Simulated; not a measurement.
SiO2:
```xyz
6
Lattice="0.0000 3.7006 3.7006 3.7006 0.0000 3.7006 3.7006 3.7006 0.0000" Properties=species:S:1:pos:R:3 pbc="T T T"
Si     5.5510     5.5510     5.5510
Si     3.7006     3.7006     3.7006
O      2.7755     2.7755     4.6258
O      2.7755     4.6258     2.7755
O      4.6258     4.6258     4.6258
O      4.6258     2.7755     2.7755
```

Relaxed with r²SCAN. Special points in fractions of this cell's reciprocal vectors: Γ (0.000, 0.000, 0.000); X (0.500, 0.000, 0.500); U (0.625, 0.250, 0.625); K (0.375, 0.375, 0.750); L (0.500, 0.500, 0.500); W (0.500, 0.250, 0.750).

Task: List the band energies nearest the valence-band maximum at these points for r²SCAN in a plane-wave PAW code.

Result: In eV from the valence-band maximum; about four levels below and three above (degenerate sets whole), none deeper than 8.9 eV; points with the same levels are listed once.

```csv
k,below,above
Γ,-2.09 -2.09 -2.09 -0.01 -0.01 -0.01,6.05 9.71 9.71 9.71
X,-1.46 -1.46 -0.67 -0.67,8.96 8.96 11.46 11.46
U,-1.63 -1.24 -1.13 -0.50,9.13 9.20 9.92
L,-2.01 -2.01 -1.01 -1.01 0.00,8.49 8.62 9.32
W,-1.45 -1.45 -0.81 -0.81,9.27 9.27 10.36 10.36
```

Space group Fd-3m. This is a known high-temperature phase of the composition, computed here at zero pressure and temperature. The cell was relaxed with r²SCAN under the symmetry of its start. At this level the phase is dynamically unstable (imaginary phonons).

Potentials: the later of the program's two PAW sets.
